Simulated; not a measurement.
How far is this SnPb₃Se₄ from the hull?

Level of theory: DFT PBE, scalar-relativistic, plane waves, PAW. All cells share a 420 eV cutoff and Γ-centred k meshes spaced at most about 0.3 Å⁻¹ (about 0.25 or finer for metals, 2π included). No spin polarisation.

Formation energies are uncorrected and refer to the elements' standard structures at the same level. The references include grey tin.

All energies are static (0 K, no zero-point motion). For metals, differences of a few meV/atom aren't resolved. No dispersion correction is applied, so the spacing and binding between layers, chains or molecules are poorly described (SnSe Pnma). These runs have no spin–orbit coupling, which can matter for Pb. The reference form of Se is held partly by dispersion forces, which this level lacks.

The competitors are the elements and 6 reference phases of this chemical system (from databases or known types: PbSe, Sn3Pb, SnPb, SnPb3, SnSe, SnSe2), relaxed at the same level; other known phases may be missing.

The candidate was reached from: Sn and Pb ordered on rock salt sites.

```cif
data_structure
_symmetry_space_group_name_H-M 'P 1'
_symmetry_Int_Tables_number 1
_cell_length_a 7.5708
_cell_length_b 7.5708
_cell_length_c 4.3712
_cell_angle_alpha 90.000
_cell_angle_beta 90.000
_cell_angle_gamma 109.471
_cell_volume 236.21
loop_
_atom_site_label
_atom_site_type_symbol
_atom_site_fract_x
_atom_site_fract_y
_atom_site_fract_z
_atom_site_occupancy
Sn1 Sn 0.00000 0.00000 0.00000 1
Pb1 Pb 0.00000 0.50000 0.50000 1
Pb2 Pb 0.50000 0.00000 0.50000 1
Pb3 Pb 0.50000 0.50000 0.00000 1
Se1 Se 0.75271 0.24729 0.00000 1
Se2 Se 0.75531 0.75531 0.50000 1
Se3 Se 0.24469 0.24469 0.50000 1
Se4 Se 0.24729 0.75271 0.00000 1
```

The lowest competing mixture at this composition:

```tsv
phase	space group	source	share of atoms	ΔE_f (eV/atom)
PbSe	Fm-3m (No. 225)	Materials Project	0.7500	-0.565
SnSe	Pnma (No. 62)	Materials Project	0.2500	-0.438
```

Q: What are the hull's energy here, the candidate's formation energy and its margin?

A: The hull lies at -0.533 eV/atom, the weighted sum of the last column. The candidate has -0.529 eV/atom, which is level with it within the noise. The candidate matches no cell in the subsets of the Crystallography Open Database and the Materials Project at hand.
